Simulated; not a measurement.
This cell of BaClF (space group P4/nmm) is off equilibrium:

```yaml
crystal:
  lattice:
    - [4.28357, 0.00000, 0.00000]
    - [0.00000, 4.28357, 0.00000]
    - [0.00000, 0.00000, 7.03814]
  atoms:
    - { symbol: Ba, position: [0.00000, 0.49902, 0.79422] }
    - { symbol: Ba, position: [0.50000, 0.99902, 0.20578] }
    - { symbol: Cl, position: [0.50000, 0.99964, 0.64904] }
    - { symbol: Cl, position: [0.00000, 0.49964, 0.35096] }
    - { symbol: F, position: [0.00000, 0.00778, 0.00000] }
    - { symbol: F, position: [0.50000, 0.50778, 0.00000] }
```

These are LDA (plane waves to 420 eV, PAW, scalar-relativistic) values and carry that method's errors. k mesh 8×8×5 (Γ-centred), Fermi-Dirac smearing 0.05 eV. Compression counts positive. BaClF was relaxed with its symmetry unable to fall.

What forces act on the atoms (eV/Å, Cartesian)?


| atom | Fx | Fy | Fz |
|---|---|---|---|
| Ba1 | 0.000 | 0.105 | -0.008 |
| Ba2 | 0.000 | 0.105 | 0.008 |
| Cl3 | 0.000 | 0.010 | -0.002 |
| Cl4 | 0.000 | 0.010 | 0.002 |
| F5 | 0.000 | -0.115 | 0.006 |
| F6 | 0.000 | -0.115 | -0.006 |

(A displaced cell: forces are minus the slopes of the energy, force constants its curvatures, and phonons follow from these.)
